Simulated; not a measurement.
Rb₂PdF₆ (space group Fm-3m)

```
CELL_PARAMETERS angstrom
      0.00000     4.28163     4.28163
      4.28163     0.00000     4.28163
      4.28163     4.28163     0.00000
ATOMIC_POSITIONS crystal
  Rb 0.75000 0.75000 0.75000
  Rb 0.25000 0.25000 0.25000
  Pd 0.00000 0.00000 0.00000
  F  0.77624 0.77624 0.22376
  F  0.22376 0.22376 0.77624
  F  0.22376 0.77624 0.77624
  F  0.77624 0.22376 0.22376
  F  0.77624 0.22376 0.77624
  F  0.22376 0.77624 0.22376
```

The slice is a {110} plane (indices of the conventional cell) through the point (0.776, 0.776, 0.224) (fractional), spanned by u = [100] and v = [1 -1 -1] in vectors of this cell: u (6.06 Å) and v (8.56 Å, at 90° to u). It covers one period; positions are fractions (u, v).

Computed with PBEsol (plane waves to 420 eV, PAW, scalar-relativistic). k mesh 7×7×7. Near the nuclei the fields are pseudised (PAW); where an atom keeps semicore shells as valence, they peak there. Rb2PdF6 is run without spin polarisation and with no Hubbard U. Rb2PdF6 was relaxed with its symmetry unable to fall.

Question: Sketch the electrostatic potential energy of an electron, from the cell's mean on this plane as a map.

Answer: 
```
v \ u  0.00  0.13  0.26  0.39  0.52  0.65  0.78  0.91
-----  ----  ----  ----  ----  ----  ----  ----  ----
0.94      x   4.2   4.3     x     x   7.3   7.3     x
0.84    6.8   6.0   5.6   6.6   6.6   5.3   5.2   6.5
0.75    6.1   5.9   5.7   6.1   5.6   3.5   3.3   5.5
0.66    7.0   6.7   6.5   6.9   6.6   4.9   4.8   6.4
0.56      x   7.7   7.7   6.8     x   5.9   6.0     x
0.47      x   7.6   7.7     x     x   5.3   5.7     x
0.38    7.2   7.1   6.9   7.3   6.8   5.5   5.4   6.7
0.28    6.2   6.0   5.8   6.3   5.7   3.7   3.5   5.6
0.19    6.5   6.0   5.7   6.4   6.1   4.4   4.3   6.0
0.09    5.6   5.4   5.0   6.1   6.2   6.8   6.8   6.3
0.00      x     x   3.4     x     x   7.6   7.7     x
```

Values: electrostatic potential energy of an electron, from the cell's mean, in eV. Points within 0.8 Å of a nucleus are blanked (x), as the pseudised field means little there. The zero, the cell's mean, hangs on the PAW cores.
